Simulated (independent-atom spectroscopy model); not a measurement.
## X-ray fluorescence of Mn₂SnO₄

Material: Mn₂SnO₄, density 5.512 g/cm³ (from a DFT-relaxed cell). Simulated primary fluorescence of a thick homogeneous sample (Sherman equation, xraylib cascade cross sections); no secondary enhancement or detector response. Only a fixed set of main lines is modelled (Kα, Kβ; from Sc Lℓ, Lη, Lα, Lβ1-4,6,15, Lγ1-3; from Gd Mα and Mβ, which are rough), and Siegbahn partners within 80 eV are merged at their weighted mean. Lines under 1 keV or 0.3 % are left out.

Conditions: 15 keV photons, incidence 45°, take-off 45° from the surface.

| energy (keV) | assignment | relative intensity | depth (μm) |
| --- | --- | --- | --- |
| 3.443 | Sn Lα1,2 | 8.2 | 3.5 |
| 3.663 | Sn Lβ1 | 4.5 | 4.0 |
| 3.734 | Sn Lβ3,4 | 3.5 | 4.2 |
| 3.905 | Sn Lβ2,15 | 1.3 | 4.6 |
| 4.132 | Sn Lγ1 | 0.37 | 2.7 |
| 4.376 | Sn Lγ2,3 | 0.40 | 2.4 |
| 5.895 | Mn Kα1,2 | 100.0 | 4.3 |
| 6.490 | Mn Kβ1,3 | 16.6 | 5.3 |

The depth is the 1/e sampling depth of each line in this geometry.

No peak is listed for O: its lines are not excited, lie outside the range or fall under the cut.
